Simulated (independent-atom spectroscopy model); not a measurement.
**X-ray reflectivity of InP / Hf / GaN**

Calculated: specular X-ray reflectivity by Parratt recursion with Névot-Croce roughness and Henke factors; no beam divergence or background; θ is the grazing angle of incidence, not 2θ. Photon energy 8047.8 eV; layers from the top.

```
layer  density (g/cm³)  thickness (nm)  roughness of its top (nm)
  InP             4.19            4.84                       0.62
   Hf            13.16            20.5                       0.37
  GaN             6.15       substrate                       0.98
```

```csv
θ (°),log₁₀ R
0.09,-0.02
0.13,-0.03
0.17,-0.04
0.21,-0.05
0.25,-0.07
0.29,-0.09
0.33,-0.11
0.37,-0.16
0.41,-0.24
0.45,-0.47
0.49,-1.39
0.53,-1.48
0.57,-1.60
0.61,-2.24
0.65,-2.49
0.69,-1.97
0.73,-1.97
0.77,-2.33
0.81,-2.53
0.85,-2.27
0.89,-2.25
0.93,-2.49
0.97,-2.80
1.01,-2.75
1.05,-2.69
1.09,-2.85
1.13,-3.20
1.17,-3.44
1.21,-3.40
1.25,-3.45
1.29,-3.68
1.33,-4.05
1.37,-4.31
1.41,-4.21
1.45,-4.06
1.49,-4.02
1.53,-4.08
1.57,-4.15
1.61,-4.11
1.65,-4.03
1.69,-4.02
1.73,-4.08
1.77,-4.16
1.81,-4.20
1.85,-4.23
1.89,-4.28
1.93,-4.38
1.97,-4.49
2.01,-4.58
2.05,-4.66
2.09,-4.76
2.13,-4.87
2.17,-4.98
2.21,-5.07
2.25,-5.14
2.29,-5.18
2.33,-5.22
2.37,-5.26
2.41,-5.29
2.45,-5.30
```

The reflectivity stays below one half from 0.45° on. Away from its ends the grid shows 6 minima deeper than 0.02 in log₁₀ R, and log₁₀ R is -5.3 at 2.45°.
